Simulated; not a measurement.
Input:

BeBr2:
```cif
data_Be2Br4
_chemical_formula_sum 'Be2 Br4'
_space_group_name_H-M_alt 'P 1'
_space_group_IT_number 1
_cell_length_a 7.32727
_cell_length_b 7.32727
_cell_length_c 7.32727
_cell_angle_alpha 127.501
_cell_angle_beta 71.451
_cell_angle_gamma 135.181
loop_
_space_group_symop_operation_xyz
  'x, y, z'
loop_
_atom_site_label
_atom_site_type_symbol
_atom_site_fract_x
_atom_site_fract_y
_atom_site_fract_z
_atom_site_occupancy
Be1 Be 0.25000 0.25000 0.00000 1
Be2 Be 0.75000 0.75000 0.00000 1
Br1 Br 0.10095 0.18531 0.28626 1
Br2 Br 0.89905 0.81469 0.71374 1
Br3 Br 0.39905 0.68531 0.08436 1
Br4 Br 0.60095 0.31469 0.91564 1
```

This is the PBE-relaxed structure.

Q: All from plane-wave PAW PBE, unless another level is named. Predict the band gap.

A: 5.16 eV (indirect).

Q: Predict the smallest direct gap on the standard path.

A: 5.26 eV.

Q: And the formation energy from the elements (no fitted shifts)?

A: -1.04 eV/atom.

Q: Predict the conduction-band minimum.

A: at Γ.

Space group Ibam. The first step of the workflow began from a Materials Project structure, measured or hypothetical; the Crystallography Open Database files this formula in space group No. 72, but the cells were not matched. Its standing as an ambient phase is unchecked. The PBE relaxation kept the symmetry of its start; whether a distortion lowers the energy is not shown. The volume lies over 15 % above that of the usual cell of this phase: another minimum, or an error of the functional. A crystal of weakly bound chains computed without a dispersion correction: the cell and the soft elastic constants depend strongly on that. The references are the lowest solids computed at this level, not always the standard phases. Spin–orbit coupling is left out wherever it is not named.

Potentials: the later of the program's two PAW sets.
